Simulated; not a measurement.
**Hf3Si2 and its competing phases**

Level of theory: DFT PBE, scalar-relativistic, plane waves, PAW. All cells share a 420 eV cutoff and Γ-centred k meshes spaced at most about 0.3 Å⁻¹ (about 0.25 or finer for metals, 2π included). No spin polarisation.

Energies over the elements count from the elements' standard structures at the same level, with no fitted energy shifts.

All energies are static (0 K, no zero-point motion). Spin–orbit coupling, which can matter for Hf, is left out.

The competitors are the elements and 5 reference phases of this chemical system (from databases or known types: Hf2Si, Hf3Si2, Hf5Si3, HfSi, HfSi2), relaxed at the same level; other known phases may be missing.

The candidate was reached from: random cell.

```cif
data_structure
_symmetry_space_group_name_H-M 'P-6m2'
_symmetry_Int_Tables_number 187
_cell_length_a 4.3942
_cell_length_b 4.3942
_cell_length_c 6.2132
_cell_angle_alpha 90.000
_cell_angle_beta 90.000
_cell_angle_gamma 120.000
_cell_volume 103.90
loop_
_atom_site_label
_atom_site_type_symbol
_atom_site_symmetry_multiplicity
_atom_site_Wyckoff_symbol
_atom_site_fract_x
_atom_site_fract_y
_atom_site_fract_z
_atom_site_occupancy
Hf1 Hf 1 c 0.33333 0.66667 0.00000 1
Hf2 Hf 2 g 0.00000 0.00000 0.27013 1
Si1 Si 1 e 0.66667 0.33333 0.00000 1
Si2 Si 1 d 0.33333 0.66667 0.50000 1
```

Question: Where does it stand against these competitors?

Answer: Not the lowest form: another structure of the same formula lies lower. Its formation energy is -0.069 eV/atom. The lowest competing phase at this composition is this:

```tsv
phase	space group	source	share of atoms	ΔE_f (eV/atom)
Hf3Si2	P4/mbm (No. 127)	Materials Project	1.0000	-0.797
```

The candidate lies 0.73 eV/atom above this phase. The candidate matches no cell in the subsets of the Crystallography Open Database and the Materials Project at hand. A phase this far over the hull is unlikely to be made.
